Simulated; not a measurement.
## Data sheet: Ba$_{2}$HfS$_{4}$ (DFT)

Ba₂HfS₄:
```yaml
crystal:
  lattice:
    - [-2.47310, 2.47310, 7.90161]
    - [2.47310, -2.47310, 7.90161]
    - [2.47310, 2.47310, -7.90161]
  atoms:
    - { symbol: Ba, position: [0.35782, 0.35782, 0.00000] }
    - { symbol: Ba, position: [0.64218, 0.64218, 0.00000] }
    - { symbol: Hf, position: [0.00000, 0.00000, 0.00000] }
    - { symbol: S, position: [0.50000, 0.00000, 0.50000] }
    - { symbol: S, position: [0.00000, 0.50000, 0.50000] }
    - { symbol: S, position: [0.83788, 0.83788, 0.00000] }
    - { symbol: S, position: [0.16212, 0.16212, 0.00000] }
```

Space group I4/mmm (No. 139); conventional cell a = b = 4.946 Å, c = 15.803 Å, α = β = γ = 90.00°.

Method: plane-wave PAW r²SCAN. Geometry: relaxed at this level of theory. Other levels are named where they apply.

### Cell and energy

- Volume per atom: 27.62 Å³
- Density: 4.99 g/cm³
- Formation energy from the elements (no fitted shifts): -2.24 eV/atom

### Electronic structure

- Band gap = 1.18 eV (indirect)
- Valence-band maximum = at X
- Conduction-band minimum = at Γ
- Smallest direct gap on the standard path = 1.33 eV
- Electron effective mass = 0.19 along x (mₑ)
- Electron effective mass with spin–orbit coupling = 0.18, 0.18, 19 mₑ (principal values)
- Hole effective mass = 0.50, 0.93, 5.5 mₑ (principal values)
- Hole effective mass with spin–orbit coupling = 0.50, 0.93, 5.2 mₑ (principal values)
- HSE06 gap on the r²SCAN cell = 1.65 eV
- Gap with spin–orbit coupling = 1.17 eV

### Mechanics

- Bulk modulus (Birch–Murnaghan fit) = 61.0 GPa
- Pressure derivative B′ = 4.6

### Charges

- Bader charges = Ba +1.53, Hf +2.25, S -1.37 to -1.29 e

The workflow started from a Materials Project entry (that database holds measured and hypothetical structures alike); the Crystallography Open Database copy checked does not list it. Whether it is the stable phase at ambient conditions was not checked. Symmetry was held in the r²SCAN relaxation; its stability against distortions is not shown here. The run is not spin-polarised. The references are the lowest solids computed at this level, not always the standard phases. Spin–orbit coupling is left out wherever it is not named.

Potentials: the later of the program's two PAW sets.
